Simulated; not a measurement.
### Question
MgBr$_{2}$ (CdI2 type, P-3m1) is relaxed with r²SCAN+D4 in a plane-wave PAW code. What lattice parameters of the conventional cell result?

### Answer
a = 3.836 Å, c = 6.342 Å.

### Question
Give the free coordinates with the occupied sites.

### Answer
In one choice of origin and axes:

| atom | site | symmetry | x | y | z |
|---|---|---|---|---|---|
| Mg | 1a | -3m. | 0.0000 | 0.0000 | 0.0000 |
| Br | 2d | 3m. | 0.3333 | 0.6667 | 0.2361 |

### Question
Is it a metal or does it have a gap at this level?

### Answer
A gap of 5.22 eV, direct.

The workflow started from a Materials Project entry (that database holds measured and hypothetical structures alike); the Crystallography Open Database files this formula in space group No. 164, but the cells were not matched. Its standing as an ambient phase is unchecked. The r²SCAN+D4 relaxation kept the symmetry of its start; its stability against distortions is not shown here. Spin–orbit coupling is left out wherever it is not named.

Potentials: the later of the program's two PAW sets.
